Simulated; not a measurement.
## Is this InCu₅ stable against decomposition?

Level of theory: DFT PBE, scalar-relativistic, plane waves, PAW. Settings: cutoff 420 eV, Γ-centred meshes spaced at most about 0.3 Å⁻¹, and about 0.25 Å⁻¹ or finer for metals (2π included), Gaussian smearing. No spin polarisation.

Energies over the elements count from the elements' standard structures at the same level, with no fitted energy shifts.

These are static total energies at zero pressure.

The competitors are the elements and 7 reference phases of this chemical system (from databases or known types: In2Cu, In3Cu, In3Cu7, In7Cu10, InCu, InCu2, InCu3), relaxed at the same level; some compounds that the Crystallography Open Database lists (In4Cu9) aren't among them, so the margin is a lower bound.

The candidate was reached from: Mg5Cd type (P-6m2).

```cif
data_structure
_symmetry_space_group_name_H-M 'P-6m2'
_symmetry_Int_Tables_number 187
_cell_length_a 2.7963
_cell_length_b 2.7963
_cell_length_c 12.5429
_cell_angle_alpha 90.000
_cell_angle_beta 90.000
_cell_angle_gamma 120.000
_cell_volume 84.94
loop_
_atom_site_label
_atom_site_type_symbol
_atom_site_symmetry_multiplicity
_atom_site_Wyckoff_symbol
_atom_site_fract_x
_atom_site_fract_y
_atom_site_fract_z
_atom_site_occupancy
In1 In 1 a 0.00000 0.00000 0.00000 1
Cu1 Cu 2 i 0.66667 0.33333 0.81294 1
Cu2 Cu 2 g 0.00000 0.00000 0.65685 1
Cu3 Cu 1 f 0.66667 0.33333 0.50000 1
```

The lowest competing mixture at this composition:

| phase | space group | source | share of atoms | ΔE_f (eV/atom) |
| --- | --- | --- | --- | --- |
| Cu | - | element | 0.4444 | -0.0001 |
| In3Cu7 | P-1 (No. 2) | Materials Project | 0.5556 | -0.010 |

The lowest database cell of Cu (-0.0001) lies slightly below the reference, hence the non-zero entry.

Question: What are the hull's energy here, the candidate's formation energy and its margin?

Answer: The hull lies at -0.006 eV/atom, the weighted sum of the last column. The candidate has 0.208 eV/atom, which is at least 0.21 eV/atom above it. The candidate matches no cell in the subsets of the Crystallography Open Database and the Materials Project at hand. The margin is far too high for a likely synthesis.
